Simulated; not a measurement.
## Data sheet: MgO (DFT)

MgO:
Space group Pm-3m (No. 221); a = 2.634 Å, b = 2.634 Å, c = 2.634 Å, α = 90.00°, β = 90.00°, γ = 90.00°

```
atom  site  symmetry       x       y       z
----  ----  --------  ------  ------  ------
Mg      1a      m-3m  0.0000  0.0000  0.0000
O       1b      m-3m  0.5000  0.5000  0.5000
```

Space group Pm-3m (No. 221), CsCl type; conventional cell a = 2.6335 Å, b = 2.6335 Å, c = 2.6335 Å, α = 90.00°, β = 90.00°, γ = 90.00°.

Method: plane-wave PAW PBEsol. Geometry: relaxed at this level of theory. Other levels are named where they apply.

### Cell and energy

| Item | Result |
|---|---|
| Volume per atom | 9.13 Å³ |
| Density | 3.66 g/cm³ |
| Formation energy from the elements (no fitted shifts) | -2.00 eV/atom |

### Electronic structure

| Item | Result |
|---|---|
| Band gap | 2.47 eV (indirect) |
| Valence-band maximum | at M |
| Conduction-band minimum | at Γ |
| Smallest direct gap on the standard path | 3.49 eV |
| Electron effective mass | 0.27 mₑ (isotropic) |
| Hole effective mass | 0.48, 3.7, 3.7 mₑ (principal values) |
| HSE06 gap on the PBEsol cell | 4.07 eV |

### Mechanics

| Quantity | Result |
|---|---|
| Bulk modulus (Birch–Murnaghan fit) | 147 GPa |
| Pressure derivative B′ | 4.1 |
| Elastic constants (relaxed ions, GPa) | C11 = 580, C12 = -68.6, C44 = -55.3 |
| Mechanical stability | unstable (C has a negative eigenvalue) |

### Dielectric response

| Property | Result |
|---|---|
| Electronic dielectric constant ε∞ (DFPT) | 3.78 |
| Static dielectric constant ε0 (ions relaxed, cell fixed) | 82.0 |
| Born charges (a third of the trace) | Mg +2.14, O -2.14 e |

### Phonons

| Quantity | Value |
|---|---|
| Highest zone-centre frequency (without LO–TO term) | 128 cm⁻¹ |
| Zone-centre stability | no imaginary mode at Γ |
| Dynamical stability on the path | unstable, down to 330i cm⁻¹ |

This is a known high-pressure phase of the composition, computed here at zero pressure and temperature. The PBEsol relaxation kept the symmetry of its start. The references are the lowest solids computed at this level, not always the standard phases (solids in place of the gases).

Potentials: the earlier of the program's two PAW sets. The files were generated under PBE; for other functionals the program regenerates the frozen cores, and for LDA and PBEsol the local potential too.
